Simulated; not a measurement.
Sn:
```yaml
crystal:
  lattice:
    - [3.11645, 0.00000, 0.00000]
    - [-1.55822, 2.69892, 0.00000]
    - [0.00000, 0.00000, 26.00000]
  atoms:
    - { symbol: Sn, position: [0.00000, 0.00000, 0.50000] }
```
The layer is periodic in x and y and isolated along z.

Relaxed with r²SCAN+D4.

Problem. All from plane-wave PAW r²SCAN+D4, unless another level is named. Give the electronic character.

Solution. metallic.

Problem. And the work function?

Solution. 4.40 eV.

Problem. Next, the gap with spin–orbit coupling?

Solution. none.

Space group P6/mmm (flat triangular-type). The layer was typed in or built on a layer type; whether it exists free-standing was not checked. It is flat by the symmetry kept. The r²SCAN+D4 relaxation kept the symmetry of its start; whether a distortion lowers the energy is not shown. The pairwise dispersion correction was not fitted to metals. Spin–orbit coupling is left out wherever it is not named.

Potentials: the later of the program's two PAW sets.
